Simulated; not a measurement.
PdRhN2 in space group R-3m (No. 166; Rh on 3b, Pd on 3a, N on 6c), PBEsol in a plane-wave PAW code, all energies at zero smearing, with the estimated change up to a 700 eV cutoff added, with one set of potentials and settings (totals compare only within such a set). Cell of 4 atoms (1 Rh, 1 Pd, 2 N): -14000.268 eV.

| element | reference phase | E (eV/atom) |
|---|---|---|
| Rh | Fm-3m, 1 atoms in the cell | -6338.7923 |
| Pd | Fm-3m, 1 atoms in the cell | -6906.7071 |
| N | Pa-3, 8 atoms in the cell | -378.4910 |

Formation energy per atom, worked out: (-14000.268 − 1×(-6338.7923) − 1×(-6906.7071) − 2×(-378.4910))/4 = 0.553 eV/atom (53 kJ per mol of atoms), at 0 K, without zero-point energy or fitted corrections.

The start of the workflow was typed in or built on a structure type; neither database checked (COD, Materials Project) lists it. Its standing as an ambient phase is unchecked. The cell was relaxed with PBEsol under the symmetry of its start; its stability against distortions is not shown here. The workflow began spin-polarised and lost its moments. Its formation energy is positive at this level, so the cell may be metastable or incomplete. The references are the lowest solids computed at this level, not always the standard phases (solids in place of the gases).

Potentials: the earlier of the program's two PAW sets. The files were generated under PBE; for other functionals the program regenerates the frozen cores, and for LDA and PBEsol the local potential too.
